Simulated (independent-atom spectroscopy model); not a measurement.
# Angle-resolved photoemission from 1.4 nm La on GaN

Simulated: angle-resolved photoelectron peak ratio of a uniform film on a substrate, with effective attenuation lengths from TPP-2M inelastic mean free paths (nominal band gaps) corrected for elastic scattering by the single-scattering albedo, Dirac-Hartree-Slater cross sections, magic-angle geometry in the dipole approximation. Angles are from the surface normal. Film La (5.82 g/cm³) on GaN (6.15 g/cm³), photon energy 1486.7 eV, peaks La 3d5/2 (film) and Ga 2p3/2 (substrate).

Attenuation lengths: 1.20 nm for the film peak in the film, 0.803 nm for the substrate peak in the film and 0.707 nm in the substrate.

The ratio is R = R∞·[1 − exp(−d/(L_f cos θ))]/exp(−d/(L_s cos θ)), with L_f and L_s the first two lengths and R∞ = 1.249 the ratio of the bulk signals, which holds the third.

```tsv
emission angle (°)	film/substrate ratio
0	4.91
10	5.09
20	5.67
30	6.92
40	9.50
45	11.9
50	15.7
55	22.7
```
